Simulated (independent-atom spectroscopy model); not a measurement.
# X-ray reflectivity of ZrN / Si

Simulated: specular X-ray reflectivity by Parratt recursion with Névot-Croce roughness and Henke factors; no beam divergence or background; θ is the grazing angle of incidence, not 2θ. Photon energy 8047.8 eV; layers from the top.

```csv
layer,density (g/cm³),thickness (nm),roughness of its top (nm)
ZrN,6.76,5.53,0.71
Si,2.33,substrate,0.93
```

| θ (°) | log₁₀ R |
| --- | --- |
| 0.1 | -0.01 |
| 0.15 | -0.02 |
| 0.2 | -0.04 |
| 0.25 | -0.22 |
| 0.3 | -0.40 |
| 0.35 | -0.58 |
| 0.4 | -0.77 |
| 0.45 | -0.98 |
| 0.5 | -1.20 |
| 0.55 | -1.45 |
| 0.6 | -1.71 |
| 0.65 | -2.01 |
| 0.7 | -2.33 |
| 0.75 | -2.70 |
| 0.8 | -3.11 |
| 0.85 | -3.47 |
| 0.9 | -3.60 |
| 0.95 | -3.54 |
| 1 | -3.47 |
| 1.05 | -3.45 |
| 1.1 | -3.47 |
| 1.15 | -3.53 |
| 1.2 | -3.62 |
| 1.25 | -3.75 |
| 1.3 | -3.90 |
| 1.35 | -4.08 |
| 1.4 | -4.28 |
| 1.45 | -4.50 |
| 1.5 | -4.73 |
| 1.55 | -4.95 |
| 1.6 | -5.13 |
| 1.65 | -5.26 |
| 1.7 | -5.33 |
| 1.75 | -5.39 |
| 1.8 | -5.44 |
| 1.85 | -5.51 |
| 1.9 | -5.59 |
| 1.95 | -5.69 |
| 2 | -5.82 |
| 2.05 | -5.96 |
| 2.1 | -6.11 |
| 2.15 | -6.28 |
| 2.2 | -6.45 |
| 2.25 | -6.62 |
| 2.3 | -6.79 |
| 2.35 | -6.95 |
| 2.4 | -7.10 |
| 2.45 | -7.24 |
| 2.5 | -7.37 |
| 2.55 | -7.50 |

The reflectivity stays below one half from 0.3° on. Away from its ends the grid shows 1 minimum deeper than 0.02 in log₁₀ R, and log₁₀ R is -7.5 at 2.55°.
